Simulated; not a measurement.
# A decomposition energy, worked out: CrTe3

These are results of an electronic-structure code, DFT PBE, scalar-relativistic, plane waves, PAW, not measurements. Settings: cutoff 420 eV, Γ-centred meshes spaced at most about 0.3 Å⁻¹, and about 0.25 Å⁻¹ or finer for metals (2π included), Gaussian smearing. Spin is collinear.

The zero of energy is the elements' standard structures at the same level; no fitted shifts are applied.

These are static total energies at zero pressure. Weakly bound directions are ill-defined at this level, which has no dispersion term (CrTe2 P-3m1). Spin–orbit coupling, which can matter for Te, is left out. The reference form of Te is held partly by dispersion forces, which this level lacks. The magnetic state reached may not be the lowest.

A trial structure of CrTe3 (reached from: MgPt3 type (P4/mmm); relaxed: space group P4/mmm (No. 123), a = 5.329 Å, c = 3.647 Å) has a formation energy of 0.433 eV/atom. At its composition the lowest mixture among the elements and 6 reference phases computed alike (others may be missing) consists of these:

```
        phase             source  ΔE_f (eV/atom)
   Te (solid)            element           0.000
CrTe2 (P-3m1)  Materials Project          -0.185
```

**Question.** Write the balanced decomposition and find its energy per atom, per formula unit and per mole of formula units.

**Answer.** Balancing Cr and Te gives CrTe3 → Te + CrTe2. The left side holds 4 atoms, and the products take 1/4 (Te) and 3/4 (CrTe2) of them. The mixture therefore lies at 1/4 × (0.000) + 3/4 × (-0.185) = -0.139 eV/atom. The reaction energy is -0.139 − (0.433) = -0.572 eV/atom. Times 4 atoms that is -2.288 eV per CrTe3, and times 96.485 it is -221 kJ per mole of CrTe3. Decomposition is downhill, so the trial structure is unstable against this mixture.
